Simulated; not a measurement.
The relaxed structure here is a generated cell of Pt: the first start was made by a random draw of sites in a space group, and the end was not matched to a known phase here, so it may be hypothetical. Known forms of Pt include space group No. 225.

The end point of a relaxation of Pt. These are PBE (plane waves to 420 eV, PAW, scalar-relativistic) values and carry that method's errors.

```
CELL_PARAMETERS angstrom
      5.25700     0.00000     0.00000
     -2.62850     4.55270     0.00000
      0.00000     0.00000     2.60137
ATOMIC_POSITIONS crystal
  Pt 0.50000 0.00000 0.50000
  Pt 0.00000 0.50000 0.50000
  Pt 0.50000 0.50000 0.50000
```

Question: Determine the symmetry and give the standard cell with its independent sites.

Answer: Space group P6/mmm (No. 191); a = b = 5.257 Å, c = 2.601 Å, α = β = 90.00°, γ = 120.00°

| atom | site | symmetry | x | y | z |
|---|---|---|---|---|---|
| Pt | 3g | mmm | 0.5000 | 0.5000 | 0.5000 |

Question: Give the shortest distances between elements (the closest pairs, up to four, under 3.6 Å).

Answer: Pt–Pt 2.60 Å.

```yaml
volume_per_atom: 20.75 Å³
band_gap: no gap (metallic)
Density of states at the Fermi level: about 1.2 states/eV/atom (0.05 eV Fermi–Dirac broadening, 10×10×18 k-mesh)
```

No spin polarisation in the result.

The run could not lose the symmetry of its start, so the end can be a saddle point.

All atoms sit on sites fixed by symmetry, so only the cell could relax.
